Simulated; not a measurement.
A run. Input:

Input:
```yaml
crystal:
  lattice:
    - [0.0, 3.2645872489, 3.2645872489]
    - [3.2645872489, 0.0, 3.2645872489]
    - [3.2645872489, 3.2645872489, 0.0]
  atoms:
    - { symbol: Na, position: [0.0, 0.0, 0.0] }
    - { symbol: I, position: [0.5, 0.5, 0.5] }
kpoints:
  mp_grid: { grid: [7, 7, 7] }
  band_path:
    path:
      - [[0.0, 0.0, 0.0], [0.5, 0.0, 0.5], [0.625, 0.25, 0.625]]  # Γ-X-U
      - [[0.375, 0.375, 0.75], [0.0, 0.0, 0.0], [0.5, 0.5, 0.5], [0.5, 0.25, 0.75], [0.5, 0.0, 0.5]]  # K-Γ-L-W-X
      - [VBM, CBM]
    npoints: 18
basis: { xc_grid: 2 }
hamiltonian:
  xc: pbe
  pseudopotentials: { kind: paw }
scf:
  n_extra_bands: 8
  convergence: { dr2_threshold: 0.0000000001 }
  occupations: { method: fixed }
checkpoint: { write: static.run }
output:
  forces: true
  stress: true
  eigenvalues: true
  cutoff_correction: 700 eV
  dos:
    e_range: [-15.0, 12.0]
    de: 0.05
    nscf_kmesh: { grid: [11, 11, 11] }
    projected: { site_lists: { cell: [I, Na] } }
```

Output (shortened):

```
Pseudopotential: Na, paw, valence charge 9
Pseudopotential: I, paw, valence charge 17
Functional definition: PBE
Crystal: 2 atoms, lattice volume = 69.585 Å³
Basis set: ecut = 420 eV, 1363 PW (Γ), exchange–correlation on 64×64×64 points (8 copies of the dense FFT grid, shifted against one another)
Bands: 21, of which v1, the nominal top of the filled ones, is band 13 counted from 1 (12 counted from 0)
Symmetry: 48 space group operations
Space group: Fm-3m (ITA 225), of the structure as read, at distance tolerance 4.1e-5 Å
k-points: 20 of 343
SCF iter   1: F=—  HF=-9001.885120 eV  |F-HF|=—  |Δ(HF+E_count)|=         —  Δρ=4.85e-4  dr2=3.44e-4  ethr=1.77e-3  ⟨swp⟩=5.0  Hψ=1730  notcnv=0  defer=116
preconditioner: auto → none
SCF iter   2: F=—  HF=-9001.885243 eV  |F-HF|=—  |Δ(HF+E_count)|=   1.23e-4  Δρ=7.42e-4  dr2=9.13e-4  ethr=1.32e-6  ⟨swp⟩=3.0  Hψ=977  notcnv=0  defer=117
SCF iter   3: F=—  HF=-9001.885028 eV  |F-HF|=—  |Δ(HF+E_count)|=   2.14e-4  Δρ=4.53e-4  dr2=3.39e-4  ethr=1.32e-6  ⟨swp⟩=2.0  Hψ=479  notcnv=0  defer=117
SCF iter   4: F=—  HF=-9001.884947 eV  |F-HF|=—  |Δ(HF+E_count)|=   8.14e-5  Δρ=2.51e-4  dr2=1.03e-4  ethr=1.30e-6  ⟨swp⟩=1.1  Hψ=375  notcnv=0  defer=114
SCF iter   5: F=—  HF=-9001.884940 eV  |F-HF|=—  |Δ(HF+E_count)|=   6.60e-6  Δρ=9.63e-5  dr2=1.35e-5  ethr=3.94e-7  ⟨swp⟩=2.0  Hψ=648  notcnv=0  defer=117
SCF iter   6: F=—  HF=-9001.884988 eV  |F-HF|=—  |Δ(HF+E_count)|=   4.79e-5  Δρ=1.78e-4  dr2=5.27e-5  ethr=5.19e-8  ⟨swp⟩=2.0  Hψ=445  notcnv=0  defer=99
SCF iter   7: F=—  HF=-9001.884977 eV  |F-HF|=—  |Δ(HF+E_count)|=   1.15e-5  Δρ=1.23e-4  dr2=2.55e-5  ethr=5.19e-8  ⟨swp⟩=2.1  Hψ=447  notcnv=0  defer=87
SCF iter   8: F=—  HF=-9001.884968 eV  |F-HF|=—  |Δ(HF+E_count)|=   8.71e-6  Δρ=5.45e-5  dr2=4.92e-6  ethr=5.19e-8  ⟨swp⟩=2.0  Hψ=445  notcnv=0  defer=86
SCF iter  11: F=-9001.884964 eV  HF=-9001.884964 eV  |F-HF|=2.55e-11  |Δ(HF+E_count)|=  7.99e-10  Δρ=2.85e-7  dr2=2.39e-11  ethr=1.00e-12  ⟨swp⟩=11.0  Hψ=2375  notcnv=0
SCF 1 converged in 11 iterations: F = -9001.884964 eV  dr2 = 2.39e-11
NSCF: frozen V_eff on 16 k-points
NSCF: frozen V_eff on 16 k-points
NSCF: frozen V_eff on 7 k-points
NSCF: frozen V_eff on 2 k-points
NSCF: frozen V_eff on 2 k-points
NSCF: frozen V_eff on 2 k-points
NSCF: frozen V_eff on 2 k-points
NSCF: frozen V_eff on 2 k-points
NSCF: frozen V_eff on 129 k-points
NSCF: frozen V_eff on 56 k-points
SCF converged after 11 iterations
Free energy (F): -9001.884964 eV
Harris-Foulkes:  -9001.884964 eV  (|F-HF|=2.55e-11)
Internal energy: -9001.884964 eV  (E = F + TS)
E sigma→0 (E₀):  -9001.884964 eV
Estimated correction to a cutoff of 700 eV: -0.001759 eV
Fermi energy:    2.798735 eV
--- Per-component energies (eV) ---
  E_band       = -620.152749
  E_kinetic    = 309.586650
  E_local      = -3383.307434  (includes V_loc(G=0)·N_el)
  E_nonlocal   = 24.917729
  E_hartree    = 1532.800143
  E_xc         = -167.190904
  E_vxc        = -178.887347  (∫ρ·V_xc dr)
  E_paw        = -5080.335819  (= ΣΔE_a)
  E_vpaw       = -458.062571  (= ΣTr[D̂ρ^β])
  E_aug_tail   = -0.000045  (compensation charges beyond the density's cutoff)
  E_ewald      = -2238.355285
  E_smearing   =  0.000000  (= −TS)
  E_closure    = 0.000000  (closes the sum)
  Σ components = -9001.884964   (vs F -9001.884964, Δ=0.00e0)
  [band-id]    e_kinetic+e_local+e_nonlocal+2·e_hartree+e_vxc+e_vpaw+e_augmentation_tail = -620.152733   (vs E_band -620.152749, Δ=1.59e-5)
--- Forces (eV/Å), atoms counted from 1 ---
  atom   1  Na     0.00000000     0.00000000     0.00000000
  atom   2  I      0.00000000     0.00000000     0.00000000
  max |Σ_I F_I| component: 0.0 eV/Å
--- Stress (GPa, compression-positive) ---
       -0.000229       0.000000       0.000000
        0.000000      -0.000229       0.000000
        0.000000       0.000000      -0.000229
  P = ⅓ Tr σ = -0.0002 GPa (-0.002 kbar)
--- Band table (eV; the first three rows and the last of 20) ---
  k-point 0: bands = ["-47.7570", "-40.2244", "-40.2244", "-40.2213", "-40.2213", "-40.2213", "-19.6698", "-19.6698", "-19.6698", "-8.1530", "2.7987", "2.7987", "2.7987", "6.3751", "10.7574", "10.7574", "10.7574", "12.5684", "12.5684", "13.2040", "14.1870"]
  k-point 1: bands = ["-47.7570", "-40.2244", "-40.2244", "-40.2212", "-40.2212", "-40.2212", "-19.6707", "-19.6699", "-19.6699", "-8.1019", "2.2495", "2.7452", "2.7452", "7.0050", "10.3210", "10.9237", "10.9237", "12.0677", "12.0677", "13.6012", "14.5464"]
  k-point 2: bands = ["-47.7570", "-40.2244", "-40.2244", "-40.2212", "-40.2212", "-40.2212", "-19.6726", "-19.6700", "-19.6700", "-7.9819", "1.3549", "2.6314", "2.6314", "7.7878", "10.3998", "10.6494", "10.6494", "12.6146", "12.6146", "12.9849", "16.9574"]
  k-point 19: bands = ["-47.7570", "-40.2244", "-40.2244", "-40.2212", "-40.2211", "-40.2211", "-19.6724", "-19.6724", "-19.6710", "-7.7917", "1.3822", "1.4396", "2.0815", "8.4782", "9.7901", "10.6975", "11.0528", "13.6429", "14.3173", "16.2965", "16.6218"]
```

Cost: about 7 core-seconds (a rough figure) on shared cores.

The PBE relaxation kept the symmetry of its start. Scalar-relativistic: spin–orbit coupling is off unless named, which matters more the heavier the elements.

Potentials: the later of the program's two PAW sets.

The program is a plane-wave DFT code.
